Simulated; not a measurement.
**ThP: all-electron results**

```
Th P
1.0
     0.00000    2.93372    2.93372
     2.93372    0.00000    2.93372
     2.93372    2.93372    0.00000
Th P
1 1
Direct
  0.50000 0.50000 0.50000
  0.00000 0.00000 0.00000
```

Atom numbers follow the list: Th1, P2.

Structure from Materials Project entry mp-931 (possibly hypothetical), not relaxed further.

Spin–orbit coupling is left out, though it moves levels of the heavy atoms by tenths of an eV or more.

All numbers are computed: DFT, PBEsol, all-electron LAPW, scalar-relativistic; DFT, PBEsol, PAW with the program's default frozen-core files, scalar-relativistic.

For LAPW: a Γ-centred 11×11×11 k mesh, Fermi–Dirac smearing of 0.08 eV, basis error target 0.5 meV/atom, no spin polarisation. PAW takes a cutoff of 420 eV at this cell (files made with PBE, cores remade for this functional). The runs share mesh, smearing and spin set-up. Values come from LAPW unless marked.

```yaml
Pressure_at_this_cell: -3.73 GPa
Band_gap: "none: with an odd electron count and no spin polarisation the bands can't all be full, a metal in this set-up (spin order or a larger cell could open a gap)"
Density_of_states_at_the_Fermi_level_0.2_eV_bin: 1.35 states/eV per cell
Löwdin_charges_with_0.05_e_of_the_cell_spilling_out_of_the_atomic_basis_so_their_sizes_and_signs_hang_on_that_basis: Th1 0.26, P2 -0.21 e
Bader_charges_from_the_PAW_run: Th1 +1.74, P2 -1.74 e
Volume_per_atom: 25.25 Å³
```

Of two timed runs behind this (inputs of 2 atoms), the shorter needed 11 s of wall time and the longer 17 s, on one thread (processor not recorded). The program was a development build.
